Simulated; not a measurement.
An input:

Input:
```yaml
crystal:
  lattice:
    - [3.5479176028, 0.0, 0.0]
    - [-1.7739588014, 3.0725867746, 0.0]
    - [0.0, 0.0, 5.6134213519]
  atoms:
    - { symbol: Pt, position: [0.0, 0.0, 0.0] }
    - { symbol: S, position: [0.6666666667, 0.3333333333, 0.7802349631] }
    - { symbol: S, position: [0.3333333333, 0.6666666667, 0.2197650369] }
kpoints:
  mp_grid: { grid: [9, 9, 5] }
  band_path:
    path:
      - [[0.0, 0.0, 0.0], [0.5, 0.0, 0.0], [0.3333333333, 0.3333333333, 0.0], [0.0, 0.0, 0.0], [0.0, 0.0, 0.5], [0.5, 0.0, 0.5], [0.3333333333, 0.3333333333, 0.5], [0.0, 0.0, 0.5]]  # Γ-M-K-Γ-A-L-H-A
      - [[0.5, 0.0, 0.5], [0.5, 0.0, 0.0]]  # L-M
      - [[0.3333333333, 0.3333333333, 0.5], [0.3333333333, 0.3333333333, 0.0]]  # H-K
      - [VBM, CBM]
    npoints: 12
hamiltonian:
  xc: r2scan
  pseudopotentials: { kind: paw }
scf:
  n_extra_bands: 8
  convergence: { dr2_threshold: 0.0000000001 }
  occupations: { method: fixed }
checkpoint: { write: static.run }
output:
  forces: true
  stress: true
  eigenvalues: true
  cutoff_correction: 700 eV
  dos:
    e_range: [-15.0, 12.0]
    de: 0.05
    nscf_kmesh: { grid: [14, 14, 8] }
    projected: { site_lists: { cell: [Pt, S] } }
```

How many symmetry operations and irreducible k-points will the run report?

12 operations, 50 of 405 k-points.

With a cutoff of 500 eV, how many plane waves at Γ?

1581.

It took very roughly 50 core-seconds on shared server cores.

Space group P-3m1 (CdI2 type). The r²SCAN relaxation kept the symmetry of its start. No spin polarisation was allowed. A crystal of weakly bound layers computed without a dispersion correction: the cell and the soft elastic constants depend strongly on that. Scalar-relativistic: spin–orbit coupling is off unless named, which matters more the heavier the elements.

Potentials: the later of the program's two PAW sets.

The program is a plane-wave DFT code.
